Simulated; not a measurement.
A generated cell, not matched to a known phase here, of NbO2: Pbca (No. 61), oP24; a = 5.1960 Å, b = 9.3362 Å, c = 5.6800 Å, α = β = γ = 90.00°; Nb 8c (0.101, 0.378, 0.385); O 8c (0.246, 0.497, 0.132); O 8c (0.433, 0.255, 0.391). Calculation: PBEsol (plane waves to 420 eV, PAW, scalar-relativistic). Element references, the lowest calculated here: Nb (Im-3m), O (C2/m, ferromagnetic, forced by one molecule a cell; α-O2 is antiferromagnetic); gases are represented by their molecular solids.

Task: Give the formation energy of this Pbca form of NbO2 from the elements at the level PBEsol.

Result: -2.62 eV/atom.

A lower structure of this composition may exist. Known forms of NbO2 include space group No. 88.

Static energies, no anion corrections, no zero-point energy. Values are rounded to 0.01 eV/atom. Not shown to be the ambient phase of their composition (a lower form may be missing, and a cell relaxed within its start's symmetry can be a saddle point): NbO2 (Pbca). The compounds carry no spin polarisation. No Hubbard U is applied.
